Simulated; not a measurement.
Ge3H2:
```yaml
crystal:
  lattice:
    - [4.06608, 0.00000, 0.00000]
    - [0.00000, 5.74467, 0.00000]
    - [0.00000, 0.00000, 39.00000]
  atoms:
    - { symbol: Ge, position: [0.75000, 0.87861, 0.44904] }
    - { symbol: Ge, position: [0.25000, 0.12139, 0.44904] }
    - { symbol: Ge, position: [0.25000, 0.37566, 0.50000] }
    - { symbol: Ge, position: [0.75000, 0.62434, 0.50000] }
    - { symbol: Ge, position: [0.75000, 0.87861, 0.55096] }
    - { symbol: Ge, position: [0.25000, 0.12139, 0.55096] }
    - { symbol: H, position: [0.75000, 0.72320, 0.41637] }
    - { symbol: H, position: [0.25000, 0.27680, 0.41637] }
    - { symbol: H, position: [0.75000, 0.72320, 0.58363] }
    - { symbol: H, position: [0.25000, 0.27680, 0.58363] }
```
The layer is periodic in x and y and isolated along z.

Relaxed with PBE. Independent particles, no excitons; A = (ω/c) L ε₂ for a thin sheet at normal incidence, with L the cell height, 0.1 eV broadening. This is the weak-absorption limit, which overestimates the absorbance where it reaches tens of per cent.

### Question
Tabulate the absorbance from PBE in a plane-wave PAW code.

### Answer


```tsv
E (eV)	A xx (%)	A yy (%)
0.2	0.0	0.0
0.4	0.0	0.0
0.6	0.0	0.0
0.8	0.0	0.0
1.0	0.0	0.0
1.2	0.0	0.0
1.4	0.1	0.0
1.6	9.6	0.0
1.8	9.4	0.1
2.0	7.9	0.2
2.2	11.3	1.5
2.4	11.0	3.4
2.6	11.0	5.9
2.8	11.5	5.5
3.0	11.6	5.9
3.2	14.6	6.9
3.4	18.0	11.1
3.6	32.7	34.8
3.8	40.9	38.6
4.0	34.4	37.8
4.2	21.3	26.5
4.4	16.6	22.3
4.6	15.3	21.1
4.8	14.5	22.1
5.0	13.2	20.1
5.2	12.8	23.4
5.4	13.7	15.1
5.6	18.3	13.5
5.8	12.8	14.7
6.0	13.2	17.2
6.2	10.7	16.1
6.4	9.7	16.2
6.6	9.0	11.5
6.8	8.2	9.3
7.0	6.7	8.2
7.2	7.4	7.8
7.4	7.9	9.9
7.6	6.5	11.2
7.8	6.2	10.3
8.0	7.8	11.9
```

Space group Pmma (H-ended (110) sheet of 3 planes). The layer was typed in or built on a layer type; whether it exists free-standing was not checked. The PBE relaxation kept the symmetry of its start; its stability against distortions is not shown here.

Potentials: the later of the program's two PAW sets.
